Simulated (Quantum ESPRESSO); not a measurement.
Field gradients of Li2MgBr4 from the PAW reconstruction of the field gradient on a scalar-relativistic PBE ground state (a modified build of Quantum ESPRESSO, JTH datasets). The input of pw.x:

```
&CONTROL
  calculation = 'scf'
  prefix = 'x'
  pseudo_dir = './pseudo'
  outdir = './out'
  tprnfor = .true.
/
&SYSTEM
  ibrav = 0
  nat = 7
  ntyp = 3
  ecutwfc = 40
  ecutrho = 160
  occupations = 'fixed'
  nbnd = 26
/
&ELECTRONS
  conv_thr = 1e-11
/
ATOMIC_SPECIES
Li 6.940 Li.GGA_PBE-JTH.UPF
Mg 24.305 Mg.GGA_PBE-JTH.UPF
Br 79.904 Br.GGA_PBE-JTH.UPF
CELL_PARAMETERS angstrom
    3.875580000000    -5.477785000000     0.000000000000
    3.875580000000     5.477785000000     0.000000000000
    0.000000000000     0.000000000000     3.864820000000
ATOMIC_POSITIONS crystal
Li     0.000000000000     0.500000000000     0.500000000000
Li     0.500000000000    -0.000000000000     0.500000000000
Mg     0.000000000000     0.000000000000     0.000000000000
Br     0.234599482090     0.234599482090     0.500000000000
Br     0.765400517910     0.765400517910     0.500000000000
Br     0.756510000000     0.243490000000     0.000000000000
Br     0.243490000000     0.756510000000     0.000000000000
K_POINTS automatic
4 4 6 0 0 0
```
The cell was made here from a computed Materials Project entry: Br4 and its equivalents moved by 0.04 Å along (-1.00, 0.00, 0.00), space group kept. The parent is Li2MgBr4 in Cmmm; whether this form has been observed was not checked. Stability against distortions was not tested.

Vzz is the sum of three terms, each taken along its main axis: the smooth valence density, the ions (nucleus and frozen core) with the augmentation charges of all other spheres, and the all-electron minus smooth density in the atom's own sphere. The split hangs on the datasets.  Cores are frozen. Against all-electron runs on small test molecules, this scheme's |Vzz| missed by −5 % on Br. Mg had no test against all-electron runs.

```csv
site,smooth valence density,ions and other spheres,own sphere,Vzz (a.u.)
Mg (atom 3),-0.055,0.053,…,…
"Br1 (atoms 4, 5)",0.001,0.008,…,…
"Br2 (atoms 6, 7)",0.000,0.004,…,…
```

Task: Complete the blanks.

Result: 
- Mg (atom 3), own sphere: -0.019
- Mg (atom 3), Vzz (a.u.): -0.020
- Br1 (atoms 4, 5), own sphere: 0.376
- Br1 (atoms 4, 5), Vzz (a.u.): 0.385
- Br2 (atoms 6, 7), own sphere: 0.106
- Br2 (atoms 6, 7), Vzz (a.u.): 0.110
